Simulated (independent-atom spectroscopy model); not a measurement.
**X-ray reflectivity of Ru / SiO₂**

Calculated: specular X-ray reflectivity by Parratt recursion with Névot-Croce roughness and Henke factors; no beam divergence or background; θ is the grazing angle of incidence, not 2θ. Photon energy 17479.3 eV; layers from the top.

```tsv
layer	density (g/cm³)	thickness (nm)	roughness of its top (nm)
Ru	10.84	4.09	0.15
SiO₂	2.2	substrate	0.69
```

| θ (°) | log₁₀ R |
| --- | --- |
| 0.1 | -0.04 |
| 0.15 | -0.32 |
| 0.2 | -0.59 |
| 0.25 | -0.88 |
| 0.3 | -1.22 |
| 0.35 | -1.60 |
| 0.4 | -2.04 |
| 0.45 | -2.56 |
| 0.5 | -3.12 |
| 0.55 | -3.36 |
| 0.6 | -3.26 |
| 0.65 | -3.20 |
| 0.7 | -3.22 |
| 0.75 | -3.32 |
| 0.8 | -3.47 |
| 0.85 | -3.66 |
| 0.9 | -3.85 |
| 0.95 | -4.02 |
| 1 | -4.14 |
| 1.05 | -4.21 |
| 1.1 | -4.26 |
| 1.15 | -4.32 |
| 1.2 | -4.39 |
| 1.25 | -4.48 |
| 1.3 | -4.57 |
| 1.35 | -4.65 |
| 1.4 | -4.74 |
| 1.45 | -4.82 |
| 1.5 | -4.89 |
| 1.55 | -4.96 |
| 1.6 | -5.03 |
| 1.65 | -5.10 |
| 1.7 | -5.16 |
| 1.75 | -5.23 |
| 1.8 | -5.30 |
| 1.85 | -5.36 |
| 1.9 | -5.43 |
| 1.95 | -5.49 |
| 2 | -5.55 |
| 2.05 | -5.61 |

The reflectivity stays below one half from 0.15° on. Away from its ends the grid shows 1 minimum deeper than 0.02 in log₁₀ R, and log₁₀ R is -5.6 at 2.05°.
